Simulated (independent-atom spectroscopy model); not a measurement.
# Microprobe k-ratios of La₂YC₆

Material: La₂YC₆, density 5.049 g/cm³ (from a DFT-relaxed cell). Simulated microprobe data: single-scattering Monte Carlo (8000 tracks, Dirac elastic cross sections, Joy-Luo stopping), k-ratios against notional pure-element standards, absorption on the way out, no fluorescence or Coster-Kronig feeding. H to Be give no line. Absorption of lines under 1 keV comes from tables that are poor there, so their k-ratios are uncertain by tens of per cent; lines near an edge of the matrix are ill-defined too.

Beam 20 keV at normal incidence, take-off angle 40°.

| line | mass share (%) | k-ratio | k / mass fraction | escaping fraction | mean depth (nm) |
| --- | --- | --- | --- | --- | --- |
| La Lα | 63.3 | 0.565 | 0.89 | 0.89 | 490 |
| Y Lα | 20.3 | 0.135 | 0.67 | 0.49 | 560 |
| C Kα | 16.4 | 0.0628 | 0.38 | 0.08 | 620 |

Run: 1.1 s of CPU time on 1 thread of Intel(R) Xeon(R) Processor @ 2.60GHz (shared host), peak memory 0.87 GiB. The time includes the standards where they had not yet been cached.
